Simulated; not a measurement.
Ta2NTe2:
```
CELL_PARAMETERS angstrom
      3.45220     0.00000     0.00000
     -1.72610     2.98969     0.00000
      0.00000     0.00000    39.00000
ATOMIC_POSITIONS crystal
  Te 0.33333 0.66667 0.42130
  Ta 0.66667 0.33333 0.47331
  N  0.00000 0.00000 0.50000
  Ta 0.33333 0.66667 0.52669
  Te 0.66667 0.33333 0.57870
```
Free-standing layer in the xy plane with vacuum along z and no interaction between images.

Relaxed with PBE. Special points in fractions of this cell's reciprocal vectors: Γ (0.000, 0.000, 0.000); M (0.500, 0.000, 0.000); K (0.333, 0.333, 0.000).

Problem. List the band energies nearest the Fermi level at these points for DFT-PBE with PAW potentials.

Solution. In eV from the Fermi level; about four levels below and three above (degenerate sets whole), none deeper than 8.9 eV; points with the same levels are listed once.

```json
[
 {"k": "Γ", "below": "-1.85 -1.85 -0.57 -0.57", "above": "0.26 0.37 0.96 0.96"},
 {"k": "M", "below": "-3.14 -2.86 -1.52 -1.36", "above": "0.81 0.99 1.70"},
 {"k": "K", "below": "-3.45 -3.45 -0.56 -0.56 -0.52", "above": "1.87 2.37 2.37"}
]
```

Space group P-3m1 (M2XT2 MXene (fcc sites)-type). The layer was typed in or built on a layer type; whether it exists free-standing was not checked. The cell was relaxed with PBE under the symmetry of its start; whether a distortion lowers the energy is not shown. The workflow began spin-polarised and lost its moments. Spin–orbit coupling is left out wherever it is not named.

Potentials: the later of the program's two PAW sets.
